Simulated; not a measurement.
An input:

Input:
```yaml
crystal:
  lattice:
    - [4.5280829832, 0.0, 0.0]
    - [-2.2640414916, 3.9214348939, 0.0]
    - [0.0, 0.0, 5.0430373654]
  atoms:
    - { symbol: Se, position: [0.2184593188, 0.0, 0.8333333333] }
    - { symbol: Se, position: [0.0, 0.2184593188, 0.1666666667] }
    - { symbol: Se, position: [0.7815406812, 0.7815406812, 0.5] }
kpoints:
  mp_grid: { grid: [7, 7, 6] }
basis: { xc_grid: 2 }
hamiltonian:
  xc: pbe
  pseudopotentials: { kind: paw }
scf:
  occupations: { method: gaussian, width: 0.01 }
relax:
  f_tol: 0.01
  max_steps: 60
  cell: { stress_tol: 0.008 }
output: { eigenvalues: true }
```

### Question
How many symmetry operations and irreducible k-points will the run report?

### Answer
6 operations, 40 of 294 k-points.

### Question
With a cutoff of 420 eV, how many plane waves at Γ?

### Answer
1787.

It took about 22 core-seconds (a rough figure) on shared server cores.

Space group P3_121 (trigonal Se type). The PBE relaxation kept the symmetry of its start. A crystal of weakly bound chains computed without a dispersion correction: the cell and the soft elastic constants depend strongly on that.

Potentials: the later of the program's two PAW sets.

The program is a plane-wave DFT code.
